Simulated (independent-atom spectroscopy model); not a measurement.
# X-ray reflectivity of Bi₂Se₃ / MgF₂ / VO₂ / ZrN / GaN

Calculated: specular X-ray reflectivity by Parratt recursion with Névot-Croce roughness and Henke factors; no beam divergence or background; θ is the grazing angle of incidence, not 2θ. Photon energy 8047.8 eV; layers from the top.

```tsv
layer	density (g/cm³)	thickness (nm)	roughness of its top (nm)
Bi₂Se₃	6.3	3.5	0.92
MgF₂	3.06	5.42	0.47
VO₂	4.06	20.3	0.43
ZrN	7	2.05	0.4
GaN	6.15	substrate	0.68
```

(θ (°), log₁₀ R): (0.080, -0.02), (0.110, -0.03), (0.140, -0.04), (0.170, -0.05), (0.200, -0.06), (0.230, -0.08), (0.260, -0.13), (0.290, -0.43), (0.320, -0.47), (0.350, -2.00), (0.380, -1.22), (0.410, -1.11), (0.440, -1.51), (0.470, -1.91), (0.500, -1.53), (0.530, -1.44), (0.560, -1.67), (0.590, -2.17), (0.620, -2.24), (0.650, -1.98), (0.680, -2.00), (0.710, -2.37), (0.740, -3.17), (0.770, -2.85), (0.800, -2.53), (0.830, -2.62), (0.860, -3.17), (0.890, -4.13), (0.920, -3.12), (0.950, -2.89), (0.980, -3.03), (1.010, -3.61), (1.040, -4.77), (1.070, -3.59), (1.100, -3.33), (1.130, -3.42), (1.160, -3.82), (1.190, -4.67), (1.220, -4.64), (1.250, -4.21), (1.280, -4.09), (1.310, -4.06), (1.340, -4.11), (1.370, -4.31), (1.400, -4.85), (1.430, -5.27), (1.460, -4.54), (1.490, -4.28), (1.520, -4.33), (1.550, -4.69), (1.580, -5.57), (1.610, -5.13), (1.640, -4.71), (1.670, -4.71), (1.700, -5.07), (1.730, -5.91), (1.760, -5.25), (1.790, -4.85), (1.820, -4.81), (1.850, -5.10)

The reflectivity stays below one half from 0.29° on. Away from its ends the grid shows 10 minima deeper than 0.02 in log₁₀ R, and log₁₀ R is -5.1 at 1.85°.
